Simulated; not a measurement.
EuPd$_{2}$ (cubic Laves (MgCu2 type), Fd-3m), PBE in a plane-wave PAW code, all energies at zero smearing, with the estimated change up to a 700 eV cutoff added, with one set of potentials and settings (totals compare only within such a set). Cell of 6 atoms (2 Eu, 4 Pd): -45428.759 eV.

```csv
element,reference phase,E (eV/atom)
Eu,"Cmcm, 2 atoms in the cell, spin-polarised",-8766.4964
Pd,"Fm-3m, 1 atoms in the cell",-6972.8544
```

Formation energy per atom, worked out: (-45428.759 − 2×(-8766.4964) − 4×(-6972.8544))/6 = -0.725 eV/atom (-70 kJ per mol of atoms), at 0 K, without zero-point energy or fitted corrections.

The workflow started from a Materials Project entry (that database holds measured and hypothetical structures alike); the Crystallography Open Database copy checked does not list it. EuPd$_{2}$ is known as a cubic Laves phase of this type. Whether it is the stable phase at ambient conditions was not checked. The PBE relaxation kept the symmetry of its start; whether a distortion lowers the energy is not shown. The final state is ferromagnetic, chosen from 4 collinear starts compared on coarse meshes (ties went to the first, and starts can fall back to one state), not a proven ground state. The 4f shell is in the valence, and the state reached may lie above the lowest one. No Hubbard U is applied. The references are the lowest solids computed at this level, not always the standard phases. Scalar-relativistic: spin–orbit coupling is off unless named, which matters more the heavier the elements.

Potentials: the later of the program's two PAW sets.
